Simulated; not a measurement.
The relaxed structure here is a generated cell of Mo: the first start was made by placing the elements on the sites of a structure type, and the end was not matched to a known phase here, so it may be hypothetical. Known forms of Mo include space group No. 229.

A relaxed structure of Mo. Space group Pm-3n (No. 223). Calculation: PBE (plane waves to 420 eV, PAW, scalar-relativistic).

```xyz
8
Lattice="5.0443 0.0000 0.0000 0.0000 5.0443 0.0000 0.0000 0.0000 5.0443" Properties=species:S:1:pos:R:3 pbc="T T T"
Mo     1.2611     0.0000     2.5222
Mo     3.7833     0.0000     2.5222
Mo     0.0000     2.5222     1.2611
Mo     0.0000     2.5222     3.7833
Mo     2.5222     1.2611     0.0000
Mo     2.5222     3.7833     0.0000
Mo     0.0000     0.0000     0.0000
Mo     2.5222     2.5222     2.5222
```

```yaml
volume_per_atom: 16.04 Å³
band_gap: no gap (metallic)
Density of states at the Fermi level: about 0.62 states/eV/atom (0.05 eV Fermi–Dirac broadening, 9×9×9 k-mesh)
shortest_distances: Mo–Mo 2.52 Å
k-mesh: 9×9×9
```

Band energies at high-symmetry points (eV from the Fermi level; labels of this space group; no spin-orbit coupling), from −5 eV up to 2.0 eV:

```json
[
 {"point": "Γ", "energies": "-4.67 -4.67 -3.94 -3.94 -3.94 -3.57 -3.43 -3.05 -3.05 -3.05 -2.51 -2.51 -2.51 -2.51 -1.78 -1.78 -1.45 -1.45 -0.97 -0.97 -0.97 -0.54 -0.54 -0.54 1.16 1.16 1.16 1.20 1.20 1.20 1.52 1.52"},
 {"point": "X", "energies": "-4.71 -4.71 -3.77 -3.77 -3.53 -3.53 -3.36 -3.36 -2.88 -2.88 -2.21 -2.21 -2.05 -2.05 -1.25 -1.25 -1.06 -1.06 -0.79 -0.79 -0.57 -0.57 0.33 0.33 0.56 0.56 0.79 0.79 1.55 1.55"},
 {"point": "M", "energies": "-4.58 -4.54 -4.54 -4.33 -4.18 -4.04 -4.04 -2.99 -2.79 -2.79 -2.71 -2.62 -2.48 -2.21 -2.21 -1.90 -1.66 -1.48 -1.30 -1.30 -1.24 -0.92 -0.92 0.12 0.12 0.12 0.36 1.04 1.14 1.71 1.71 1.94 1.94 1.94"},
 {"point": "R", "energies": "-4.07 -4.07 -4.07 -4.07 -4.07 -4.07 -3.16 -3.16 -3.02 -3.02 -3.02 -3.02 -2.14 -2.14 -2.14 -2.14 -2.14 -2.14 -0.90 -0.90 -0.90 -0.90 -0.90 -0.90 0.95 0.95 0.95 0.95 0.95 0.95"}
]
```

No spin polarisation in the result.

The run could not lose the symmetry of its start, so the end can be a saddle point.

All atoms sit on sites fixed by symmetry, so only the cell could relax.
